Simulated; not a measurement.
Data:

WO3 (ReO3 type, Pm-3m), a = 3.826 Å, b = 3.826 Å, c = 3.826 Å, α = 90.00°, β = 90.00°, γ = 90.00°.

This is the PBE-relaxed structure.

Question: All from plane-wave PAW PBE, unless another level is named. Estimate the electron effective mass, band 1 of 3 at the edge.

Answer: 20 along [100], 0.36 along [110], 0.27 along [111] (mₑ).

Question: And the band gap?

Answer: 0.63 eV (indirect).

Question: What about the valence-band maximum?

Answer: on the R–M line, 3 % of the way from R.

The cell is a constructed one: a structure type filled with these elements; the Crystallography Open Database copy checked does not list it. COD files the formula under space group No. 2, 14, 62, 129, 130, 191, so this cell is another polymorph or a model. Its standing as an ambient phase is unchecked. Symmetry was held in the PBE relaxation. At this level the phase is dynamically unstable (imaginary phonons). The run is not spin-polarised. No Hubbard U is applied. Scalar-relativistic: spin–orbit coupling is off unless named, which matters more the heavier the elements.

Potentials: the later of the program's two PAW sets.
